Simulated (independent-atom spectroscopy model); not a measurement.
## X-ray reflectivity of Au / V / La / Ir / MgO

Model calculation of the specular X-ray reflectivity by Parratt recursion with Névot-Croce roughness and Henke factors; no beam divergence or background; θ is the grazing angle of incidence, not 2θ. Photon energy 8047.8 eV; layers from the top.

```csv
layer,density (g/cm³),thickness (nm),roughness of its top (nm)
Au,18.51,26.2,0.6
V,5.41,27.8,0.39
La,5.3,16.4,0.13
Ir,22.28,47.8,0.42
MgO,3.58,substrate,0.25
```

(θ (°), log₁₀ R): (0.060, -0.01), (0.070, -0.01), (0.080, -0.01), (0.090, -0.02), (0.100, -0.02), (0.110, -0.02), (0.120, -0.02), (0.130, -0.02), (0.140, -0.02), (0.150, -0.03), (0.160, -0.03), (0.170, -0.03), (0.180, -0.03), (0.190, -0.03), (0.200, -0.04), (0.210, -0.04), (0.220, -0.04), (0.230, -0.04), (0.240, -0.05), (0.250, -0.05), (0.260, -0.05), (0.270, -0.05), (0.280, -0.06), (0.290, -0.06), (0.300, -0.06), (0.310, -0.06), (0.320, -0.07), (0.330, -0.07), (0.340, -0.07), (0.350, -0.08), (0.360, -0.08), (0.370, -0.09), (0.380, -0.09), (0.390, -0.10), (0.400, -0.10), (0.410, -0.11), (0.420, -0.11), (0.430, -0.12), (0.440, -0.13), (0.450, -0.14)

Away from its ends the grid shows no minima deeper than 0.02 in log₁₀ R, and log₁₀ R is -0.1 at 0.45°. Above the critical angle this step would barely resolve the fastest fringes.
